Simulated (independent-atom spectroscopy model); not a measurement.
## X-ray reflectivity of Nb / WS₂ / CuO / NbN / SiC

Simulated: specular X-ray reflectivity by Parratt recursion with Névot-Croce roughness and Henke factors; no beam divergence or background; θ is the grazing angle of incidence, not 2θ. Photon energy 17479.3 eV; layers from the top.

```
layer  density (g/cm³)  thickness (nm)  roughness of its top (nm)
   Nb             7.99            11.2                       0.61
  WS₂             7.35            2.02                       0.29
  CuO             6.27            51.9                        0.3
  NbN             7.53            4.37                       0.35
  SiC             3.21       substrate                       0.11
```

(θ (°), log₁₀ R): (0.060, -0.01), (0.070, -0.01), (0.080, -0.01), (0.090, -0.01), (0.100, -0.01), (0.110, -0.01), (0.120, -0.01), (0.130, -0.02), (0.140, -0.02), (0.150, -0.03), (0.160, -0.06), (0.170, -0.22), (0.180, -0.35), (0.190, -0.57), (0.200, -1.01), (0.210, -0.91), (0.220, -1.77), (0.230, -1.28), (0.240, -2.34), (0.250, -1.45), (0.260, -2.26), (0.270, -1.58), (0.280, -1.85), (0.290, -1.98), (0.300, -1.69), (0.310, -2.53), (0.320, -1.91), (0.330, -2.18), (0.340, -2.65), (0.350, -2.15), (0.360, -3.13), (0.370, -2.51), (0.380, -2.56), (0.390, -3.35), (0.400, -2.48), (0.410, -3.00), (0.420, -2.88), (0.430, -2.58), (0.440, -3.35), (0.450, -2.80), (0.460, -2.81), (0.470, -3.62), (0.480, -2.91), (0.490, -3.20), (0.500, -3.68), (0.510, -3.09), (0.520, -3.80), (0.530, -3.51), (0.540, -3.28), (0.550, -4.54), (0.560, -3.38), (0.570, -3.45), (0.580, -4.45), (0.590, -3.36), (0.600, -3.66), (0.610, -4.22), (0.620, -3.42), (0.630, -3.95), (0.640, -4.09), (0.650, -3.53)

The reflectivity stays below one half from 0.18° on. Away from its ends the grid shows 18 minima deeper than 0.02 in log₁₀ R, and log₁₀ R is -3.5 at 0.65°. Above the critical angle this step would barely resolve the fastest fringes.
